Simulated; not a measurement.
Level of theory: DFT, PBEsol, scalar-relativistic, collinear spin; plane waves to 420 eV with PAW datasets, Γ-centred 8×8×8 mesh, 0.05 eV Gaussian smearing. The datasets are the program's generated set soft_2.

A compound XPd3 has these computed properties.

```yaml
Space_group: Pm-3m (No. 221)
Conventional_cell: a = 4.088 Å, b = 4.088 Å, c = 4.088 Å, α = 90.00°, β = 90.00°, γ = 90.00°
Volume: 17.08 Å³/atom
Band_gap: zero (metallic)
Density_of_states_at_the_Fermi_level: about 0.3 states/(eV·atom)
Magnetic_state: ferromagnetic (the only order tried)
Site_spin_moments: X 6.59; Pd 0.05 μB
Spin_moment_of_the_cell: 6.98 μB
f_electrons_orthogonalised_atomic_orbitals: X 7.23
```

Sites: X on 1a, Pd on 3c.

Task: Which element is X?
A. Cm
B. Ac
C. Pa
D. Ra

Result: A. X is Cm, so the compound is CmPd3.

The start was a prototype's sites filled with these elements; the Crystallography Open Database holds the compound in this structure.

Without a U the 5f levels of Cm lie too near the Fermi level, so their share of the states there, and what hangs on it, is overstated. No spin–orbit coupling, a notable omission for heavy elements. The run wasn't fully tested for a lower electronic state. Site moments are of spin, integrated over atomic spheres. No antiparallel order was tried. The relaxed cell is 4 % smaller in volume than the cell of this structure in the Crystallography Open Database (17.83 Å³/atom, 1973).

Run time: the run behind this (4 atoms in its input, 2 SCF iterations) took 13 s on 4 threads (processor not recorded). Launch command: `dft run input.yaml --threads 4 --pin off --max-ram 4096MiB --backend cpu --events-out ev --progress --plain --runs-dir out`. The program was a development build.
